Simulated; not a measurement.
A starting guess for Pr:

```
CELL_PARAMETERS angstrom
      3.67234     0.00000     0.00000
     -1.83617     3.18034     0.00000
      0.00000     0.00000    11.81578
ATOMIC_POSITIONS crystal
  Pr 0.00000 0.00000 0.00000
  Pr 0.00000 0.00000 0.50000
  Pr 0.33333 0.66667 0.25000
  Pr 0.66667 0.33333 0.75000
```
Starting moments (μB, in the order of the atoms Pr Pr Pr Pr): 2.0 2.0 2.0 2.0.

Problem. What pressure does PBE+D3(BJ) in a plane-wave PAW code find here?

Solution. -3.0 GPa.

Problem. Cell and atoms are relaxed under the start's symmetry. What changes?

Solution. The volume shrinks by 29.1 % and the energy changes by -122 meV/atom; space group P6_3/mmc. Structure at the end of this first relaxation, on a coarse k-mesh:
```
CELL_PARAMETERS angstrom
      3.26233     0.00000     0.00000
     -1.63117     2.82526     0.00000
      0.00000     0.00000    10.61373
ATOMIC_POSITIONS crystal
  Pr 0.00000 0.00000 0.00000
  Pr 0.00000 0.00000 0.50000
  Pr 0.33333 0.66667 0.25000
  Pr 0.66667 0.33333 0.75000
```

The PBE+D3(BJ) relaxation kept the symmetry of its start. The runs shown start from the moments given; the last run of the workflow is ferromagnetic, the only order run, not a proven ground state. Caveat: open 4f shells can settle in a state that is not the lowest. No Hubbard U is applied. The pairwise dispersion correction was not fitted to metals. Spin–orbit coupling is left out wherever it is not named.

Potentials: the later of the program's two PAW sets.
